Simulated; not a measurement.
hypothetical B (bcc, W type)

```xyz
2
Lattice="-2.3067 2.3067 2.3067 1.1533 -1.1533 1.1533 1.1533 1.1533 -1.1533" Properties=species:S:1:pos:R:3 pbc="T T T"
B      0.0000     0.0000     0.0000
B     -1.1533     1.1533     1.1533
```

A phonon eigenvector at N = (0.5, 0.0, 0.0) is frozen into this cell: atom i moves by Q times the vector below, so Q is the largest atomic displacement, in Å. The cell is held. (q is in reciprocal vectors of the primitive cell; the cell shown is doubled to hold the pattern.)

```tsv
atom	x	y	z
B1	0.000	0.707	-0.707
B2	0.000	-0.707	0.707
```

Calculation: PBE (plane waves to 420 eV, PAW, scalar-relativistic). k mesh 14×28×28 (Γ-centred), Fermi-Dirac smearing 0.05 eV. The energy includes the smearing's −TS. With partly filled bands, energies and forces of such displacements shift with the k mesh and the smearing. B was placed on the bcc prototype; in this space group it isn't among the measured cells at hand, so it is a hypothetical phase, unless it forms under other conditions; the measured ambient cells at hand have space group No. 166. B was relaxed with its symmetry unable to fall. The zero of ΔE is the undisplaced structure. The last digit holds for this mesh only.

| Q (Å) | ΔE (meV/cell) |
|---|---|
| -0.660 | withheld |
| -0.550 | -718.6 |
| -0.440 | -772.6 |
| -0.330 | -632.1 |
| -0.220 | -357.9 |
| -0.110 | -104.2 |
| 0.000 | 0.0 |
| 0.110 | -104.2 |
| 0.220 | -357.9 |
| 0.330 | -632.1 |
| 0.440 | -772.6 |
| 0.550 | -718.6 |
| 0.660 | withheld |

**Question.** Fit an even polynomial form (powers 2, 4, 6) to the given rows and predict ΔE at Q = -0.660.

**Answer.** Least squares on the 11 given rows: ΔE = (-8861)·Q² + (31770)·Q⁴ + (-34160)·Q⁶, in meV/cell with Q in Å; root-mean-square residual 0.71 meV/cell. At -0.660 the fit gives -655.0 meV/cell; the calculation gives -545.1 meV/cell, so the extrapolation is off by -109.9 meV/cell (20.2 % too deep). The quadratic term alone would give -3859.9 meV/cell: it is negative, as the undisplaced cell is unstable along this move.

(A displaced cell: forces are minus the slopes of the energy, force constants its curvatures, and phonons follow from these.)
